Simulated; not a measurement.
A run. Input:

Input:
```yaml
crystal:
  lattice:
    - [6.9972912802, 0.0, 0.0]
    - [0.0, 4.319162947, 0.0]
    - [0.0, 0.0, 7.0863958632]
  atoms:
    - { symbol: Y, position: [0.0134780274, 0.75, 0.1871835331] }
    - { symbol: Y, position: [0.9865219726, 0.25, 0.8128164669] }
    - { symbol: Y, position: [0.4865219726, 0.25, 0.6871835331] }
    - { symbol: Y, position: [0.5134780274, 0.75, 0.3128164669] }
    - { symbol: Si, position: [0.3056988829, 0.25, 0.1054642886] }
    - { symbol: Si, position: [0.6943011171, 0.75, 0.8945357114] }
    - { symbol: Si, position: [0.1943011171, 0.75, 0.6054642886] }
    - { symbol: Si, position: [0.8056988829, 0.25, 0.3945357114] }
    - { symbol: Ru, position: [0.652225091, 0.25, 0.0670897616] }
    - { symbol: Ru, position: [0.347774909, 0.75, 0.9329102384] }
    - { symbol: Ru, position: [0.847774909, 0.75, 0.5670897616] }
    - { symbol: Ru, position: [0.152225091, 0.25, 0.4329102384] }
kpoints:
  mp_grid: { grid: [6, 10, 6] }
  band_path:
    path:
      - [[0.0, 0.0, 0.0], [0.5, 0.0, 0.0], [0.5, 0.5, 0.0], [0.0, 0.5, 0.0], [0.0, 0.0, 0.0], [0.0, 0.0, 0.5], [0.5, 0.0, 0.5], [0.5, 0.5, 0.5], [0.0, 0.5, 0.5], [0.0, 0.0, 0.5]]  # Γ-X-S-Y-Γ-Z-U-R-T-Z
      - [[0.5, 0.0, 0.0], [0.5, 0.0, 0.5]]  # X-U
      - [[0.0, 0.5, 0.0], [0.0, 0.5, 0.5]]  # Y-T
      - [[0.5, 0.5, 0.0], [0.5, 0.5, 0.5]]  # S-R
    npoints: 9
hamiltonian:
  xc: r2scan
  pseudopotentials: { kind: paw }
scf:
  n_extra_bands: 24
  convergence: { dr2_threshold: 0.0000000001 }
  occupations: { method: gaussian, width: 0.05 }
checkpoint: { write: metal.run }
output:
  forces: true
  stress: true
  eigenvalues: true
  cutoff_correction: 700 eV
  dos:
    e_range: [-15.0, 12.0]
    de: 0.05
    nscf_kmesh: { grid: [9, 14, 9] }
    projected: { site_lists: { cell: [Ru, Si, Y] } }
```

Output (shortened):

```
Pseudopotential: Y, paw, valence charge 11
Pseudopotential: Si, paw, valence charge 4
Pseudopotential: Ru, paw, valence charge 16
Functional definition: r2SCAN
Crystal: 12 atoms, lattice volume = 214.168 Å³
Basis set: ecut = 500 eV, 5407 PW (Γ), exchange–correlation on 216×128×216 points (64 copies of the dense FFT grid, shifted against one another)
Bands: 86, of which v1, the nominal top of the filled ones, is band 62 counted from 1 (61 counted from 0)
Symmetry: 8 space group operations
Space group: Pnma (ITA 62), of the structure as read, at distance tolerance 6.0e-5 Å
k-points: 96 of 360
SCF iter   1: F=—  HF=-41568.285166 eV  |F-HF|=—  |Δ(HF+E_count)|=         —  Δρ=1.01e-2  dr2=4.84e-1  dr2_τ=9.02e-2  ethr=1.77e-3  ⟨swp⟩=5.8  Hψ=31018  notcnv=0  defer=262
preconditioner: auto → Kerker (q_TF=auto, 2.491 Å⁻¹)
SCF iter   2: F=—  HF=-41568.471543 eV  |F-HF|=—  |Δ(HF+E_count)|=   1.86e-1  Δρ=5.65e-3  dr2=7.05e-2  dr2_τ=1.49e-2  ethr=3.90e-4  ⟨swp⟩=3.0  Hψ=13877  notcnv=0  defer=1582
SCF iter   3: F=—  HF=-41568.472962 eV  |F-HF|=—  |Δ(HF+E_count)|=   1.42e-3  Δρ=2.90e-3  dr2=3.45e-2  dr2_τ=6.50e-4  ethr=5.68e-5  ⟨swp⟩=2.8  Hψ=9822  notcnv=0  defer=1582
SCF iter   4: F=—  HF=-41568.470819 eV  |F-HF|=—  |Δ(HF+E_count)|=   2.14e-3  Δρ=7.31e-4  dr2=9.72e-4  dr2_τ=7.53e-5  ethr=2.78e-5  ⟨swp⟩=2.0  Hψ=10092  notcnv=0  defer=1582
SCF iter   5: F=—  HF=-41568.471119 eV  |F-HF|=—  |Δ(HF+E_count)|=   3.01e-4  Δρ=2.77e-4  dr2=4.21e-4  dr2_τ=1.64e-5  ethr=7.83e-7  ⟨swp⟩=2.0  Hψ=9447  notcnv=0  defer=1582
SCF iter   6: F=—  HF=-41568.471153 eV  |F-HF|=—  |Δ(HF+E_count)|=   3.33e-5  Δρ=5.64e-5  dr2=1.20e-5  dr2_τ=4.46e-7  ethr=3.40e-7  ⟨swp⟩=2.0  Hψ=9182  notcnv=0  defer=1582
SCF iter   7: F=—  HF=-41568.471158 eV  |F-HF|=—  |Δ(HF+E_count)|=   5.26e-6  Δρ=1.87e-5  dr2=1.06e-6  dr2_τ=3.06e-8  ethr=9.67e-9  ⟨swp⟩=2.0  Hψ=10782  notcnv=0  defer=1582
SCF iter   8: F=—  HF=-41568.471616 eV  |F-HF|=—  |Δ(HF+E_count)|=   4.58e-4  Δρ=4.67e-6  dr2=5.91e-8  dr2_τ=2.18e-9  ethr=8.58e-10  ⟨swp⟩=2.0  Hψ=11862  notcnv=0  defer=1582
SCF iter  11: F=-41568.471616 eV  HF=-41568.471616 eV  |F-HF|=7.28e-12  |Δ(HF+E_count)|=  3.42e-10  Δρ=1.37e-7  dr2=3.85e-11  dr2_τ=2.59e-12  ethr=1.00e-12  ⟨swp⟩=10.7  Hψ=40610  notcnv=0
SCF 1 converged in 11 iterations: F = -41568.471616 eV  dr2 = 3.85e-11
NSCF: frozen V_eff on 112 k-points
NSCF: frozen V_eff on 200 k-points
SCF converged after 11 iterations
Free energy (F): -41568.471616 eV
Harris-Foulkes:  -41568.471616 eV  (|F-HF|=7.28e-12)
Internal energy: -41568.459516 eV  (E = F + TS)
E sigma→0 (E₀):  -41568.465566 eV
Entropy (-TS):   -0.012101 eV (-1.008 meV/atom)
Estimated correction to a cutoff of 700 eV: -0.017094 eV
Fermi energy:    14.233871 eV
--- Per-component energies (eV) ---
  E_band       = -954.543083
  E_kinetic    = 3465.639848
  E_local      = -9927.624486  (includes V_loc(G=0)·N_el)
  E_nonlocal   = 1671.565535
  E_hartree    = 3501.551982
  E_xc         = -1626.702128
  E_vxc        = -2173.303582  (∫ρ·V_xc dr)
  E_paw        = -27363.418308  (= ΣΔE_a)
  E_vpaw       = -1127.285067  (= ΣTr[D̂ρ^β])
  E_aug_tail   = 0.000353  (compensation charges beyond the density's cutoff)
  E_vtau       = 133.360410  (kinetic-family band-sum trace: ∫τ·v_τ [+ j·A + Jᵃ·Aᵃ] dr)
  E_ewald      = -11287.306943
  E_core_change = -2.165368  (= ΣΔE_core)
  E_smearing   = -0.012101  (= −TS)
  E_closure    =  0.000000  (closes the sum)
  Σ components = -41568.471616   (vs F -41568.471616, Δ=0.00e0)
  [band-id]    e_kinetic+e_local+e_nonlocal+2·e_hartree+e_vxc+e_vpaw+e_augmentation_tail+e_vtau = -954.543026   (vs E_band -954.543083, Δ=5.76e-5)
--- Forces (eV/Å), atoms counted from 1 ---
  atom   1  Y      0.00009116     0.00000000    -0.00047644
  atom   2  Y     -0.00009116     0.00000000     0.00047644
  atom   3  Y     -0.00009116     0.00000000    -0.00047644
  atom   4  Y      0.00009116     0.00000000     0.00047644
  atom   5  Si     0.00062636     0.00000000     0.00031927
  atom   6  Si    -0.00062636     0.00000000    -0.00031927
  atom   7  Si    -0.00062636     0.00000000     0.00031927
  atom   8  Si     0.00062636     0.00000000    -0.00031927
  atom   9  Ru    -0.00059381     0.00000000     0.00073402
  atom  10  Ru     0.00059381     0.00000000    -0.00073402
  atom  11  Ru     0.00059381     0.00000000     0.00073402
  atom  12  Ru    -0.00059381     0.00000000    -0.00073402
  max |Σ_I F_I| component: 1.04e-17 eV/Å
--- Stress (GPa, compression-positive) ---
       -0.000175       0.000000       0.000000
        0.000000       0.003575       0.000000
        0.000000       0.000000      -0.001516
  P = ⅓ Tr σ = 0.0006 GPa (0.006 kbar)
--- Band table (eV; the first three rows and the last of 96) ---
  k-point 0: bands = ["-59.8454", "-59.8452", "-59.8375", "-59.8375", "-29.3166", "-29.2931", "-29.2065", "-29.1985", "-29.1855", "-29.1651", "-29.1448", "-29.1432", "-29.1374", "-29.0949", "-29.0940", "-29.0871", "-29.0396", "-29.0217", "-28.9849", …
  k-point 1: bands = ["-59.8454", "-59.8452", "-59.8375", "-59.8375", "-29.3170", "-29.2847", "-29.2352", "-29.2115", "-29.1618", "-29.1490", "-29.1447", "-29.1433", "-29.1388", "-29.0948", "-29.0940", "-29.0863", "-29.0405", "-29.0237", "-28.9821", …
  k-point 2: bands = ["-59.8454", "-59.8453", "-59.8375", "-59.8375", "-29.3120", "-29.2706", "-29.2668", "-29.2266", "-29.1552", "-29.1444", "-29.1436", "-29.1428", "-29.1128", "-29.0947", "-29.0942", "-29.0858", "-29.0415", "-29.0296", "-28.9740", …
  k-point 95: bands = ["-59.8413", "-59.8413", "-59.8413", "-59.8413", "-29.2761", "-29.2761", "-29.2761", "-29.2761", "-29.1653", "-29.1653", "-29.1653", "-29.1653", "-29.0653", "-29.0653", "-29.0653", "-29.0653", "-29.0041", "-29.0041", "-29.0041", …
```

Cost: about 9 core-minutes (a rough figure) on shared cores.

The first step of the workflow began from a Materials Project structure, measured or hypothetical; the Crystallography Open Database copy checked does not list it. Whether it is the stable phase at ambient conditions was not checked. Symmetry was held in the r²SCAN relaxation; whether a distortion lowers the energy is not shown. No spin polarisation was allowed. Spin–orbit coupling is left out wherever it is not named.

Potentials: the later of the program's two PAW sets.

The program is a plane-wave DFT code.
